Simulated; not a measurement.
Input deck for the program, then the block of the output on the nuclei.

The cell is a Materials Project structure (computed, not necessarily an observed phase), taken as it stands.

```yaml
crystal:
  lattice:
    - [5.0134343381, 0.0, 0.0]
    - [0.0, 7.147968, 0.0]
    - [-0.5022923964, 0.0, 10.3994558605]
  atoms:
    - { symbol: Be, position: [0.364401, 0.363245, 0.315401] }
    - { symbol: Be, position: [0.635599, 0.863245, 0.184599] }
    - { symbol: Be, position: [0.635599, 0.636755, 0.684599] }
    - { symbol: Be, position: [0.364401, 0.136755, 0.815401] }
    - { symbol: H, position: [0.259275, 0.163185, 0.487707] }
    - { symbol: H, position: [0.740725, 0.663185, 0.012293] }
    - { symbol: H, position: [0.740725, 0.836815, 0.512293] }
    - { symbol: H, position: [0.259275, 0.336815, 0.987707] }
    - { symbol: H, position: [0.022692, 0.15974, 0.37193] }
    - { symbol: H, position: [0.977308, 0.65974, 0.12807] }
    - { symbol: H, position: [0.977308, 0.84026, 0.62807] }
    - { symbol: H, position: [0.022692, 0.34026, 0.87193] }
    - { symbol: H, position: [0.308155, 0.048898, 0.352518] }
    - { symbol: H, position: [0.691845, 0.548898, 0.147482] }
    - { symbol: H, position: [0.691845, 0.951102, 0.647482] }
    - { symbol: H, position: [0.308155, 0.451102, 0.852518] }
    - { symbol: H, position: [0.29189, 0.679904, 0.3308] }
    - { symbol: H, position: [0.70811, 0.179904, 0.1692] }
    - { symbol: H, position: [0.70811, 0.320096, 0.6692] }
    - { symbol: H, position: [0.29189, 0.820096, 0.8308] }
    - { symbol: H, position: [0.015835, 0.564802, 0.362019] }
    - { symbol: H, position: [0.984165, 0.064802, 0.137981] }
    - { symbol: H, position: [0.984165, 0.435198, 0.637981] }
    - { symbol: H, position: [0.015835, 0.935198, 0.862019] }
    - { symbol: H, position: [0.260793, 0.585896, 0.47386] }
    - { symbol: H, position: [0.739207, 0.085896, 0.02614] }
    - { symbol: H, position: [0.739207, 0.414104, 0.52614] }
    - { symbol: H, position: [0.260793, 0.914104, 0.97386] }
    - { symbol: "N", position: [0.225068, 0.167854, 0.38925] }
    - { symbol: "N", position: [0.774932, 0.667854, 0.11075] }
    - { symbol: "N", position: [0.774932, 0.832146, 0.61075] }
    - { symbol: "N", position: [0.225068, 0.332146, 0.88925] }
    - { symbol: "N", position: [0.219295, 0.56478, 0.376779] }
    - { symbol: "N", position: [0.780705, 0.06478, 0.123221] }
    - { symbol: "N", position: [0.780705, 0.43522, 0.623221] }
    - { symbol: "N", position: [0.219295, 0.93522, 0.876779] }
    - { symbol: F, position: [0.669365, 0.366995, 0.351608] }
    - { symbol: F, position: [0.330635, 0.866995, 0.148392] }
    - { symbol: F, position: [0.330635, 0.633005, 0.648392] }
    - { symbol: F, position: [0.669365, 0.133005, 0.851608] }
    - { symbol: F, position: [0.307441, 0.354089, 0.168833] }
    - { symbol: F, position: [0.692559, 0.854089, 0.331167] }
    - { symbol: F, position: [0.692559, 0.645911, 0.831167] }
    - { symbol: F, position: [0.307441, 0.145911, 0.668833] }
kpoints:
  mp_grid: { grid: [5, 4, 3] }
scf:
  occupations: { method: fermi_dirac, width: 0.02 }
hamiltonian:
  xc: r2scan
  pseudopotentials: { kind: paw }
output:
  forces: true
  stress: true
  populations: true
  efg:
    quadrupole_moments_barn: { Be: 0.05288, H: 0.00285783, "N": 0.02044 }
    contact_densities: true
```

```sh
dft run input.yaml --threads 1 --pin off --max-ram 2560MiB --backend cpu --events-out ev --progress --plain --runs-dir out
```

Of the output, the block on the nuclei alone is shown; the set-up, the SCF iterations, energies, forces and stress are cut. One atom of each set with nearly equal values is shown.

```
--- PAW observables at the nuclei: V_zz in 10²¹ V/m², potentials from the cell's mean, atoms counted from 1 ---
  atom   1  Be V_zz =    -0.048243   η = 0.7156   by run symmetry: allowed   C_q = -0.0617 MHz
            electrostatic potential = -236.556117 V   contact ρ = 237.685992 e/Å³
  atom   5  H  V_zz =    +2.940674   η = 0.0876   by run symmetry: allowed   C_q = +0.2032 MHz
            electrostatic potential = -33.895709 V   contact ρ = 2.974909 e/Å³
  atom   9  H  V_zz =    +3.345988   η = 0.0909   by run symmetry: allowed   C_q = +0.2312 MHz
            electrostatic potential = -33.892751 V   contact ρ = 3.069380 e/Å³
  atom  13  H  V_zz =    +3.238568   η = 0.0634   by run symmetry: allowed   C_q = +0.2238 MHz
            electrostatic potential = -33.855277 V   contact ρ = 3.040718 e/Å³
  atom  17  H  V_zz =    +3.243076   η = 0.0597   by run symmetry: allowed   C_q = +0.2241 MHz
            electrostatic potential = -33.893943 V   contact ρ = 3.040446 e/Å³
  atom  21  H  V_zz =    +3.301606   η = 0.0998   by run symmetry: allowed   C_q = +0.2281 MHz
            electrostatic potential = -33.900030 V   contact ρ = 3.061926 e/Å³
  atom  25  H  V_zz =    +2.882799   η = 0.0935   by run symmetry: allowed   C_q = +0.1992 MHz
            electrostatic potential = -33.874279 V   contact ρ = 2.975149 e/Å³
  atom  29  N  V_zz =    -6.030097   η = 0.1376   by run symmetry: allowed   C_q = -2.9803 MHz
            electrostatic potential = -506.155774 V   contact ρ = 1407.904016 e/Å³
  atom  33  N  V_zz =    -5.961033   η = 0.1192   by run symmetry: allowed   C_q = -2.9462 MHz
            electrostatic potential = -506.209518 V   contact ρ = 1407.920597 e/Å³
  atom  37  F  V_zz =    +5.190361   η = 0.2916   by run symmetry: allowed
            electrostatic potential = -732.679438 V   contact ρ = 3119.485286 e/Å³
  atom  41  F  V_zz =    +6.106601   η = 0.0937   by run symmetry: allowed
            electrostatic potential = -732.843895 V   contact ρ = 3119.369053 e/Å³
```

The largest force is 0.4 eV/Å, so the atoms aren't at the calculated equilibrium and relaxing them would move these values. The lattice is static: at room temperature NH₃ may turn and average the couplings of its hydrogen.

Timing: a run of the calculation behind this (44 atoms in its input) needed 88 s of wall time on one thread of Intel Xeon 6975P-C (Granite Rapids), with a peak memory of 1.8 GiB. The host was shared, so the time is rough. The program was a development build.
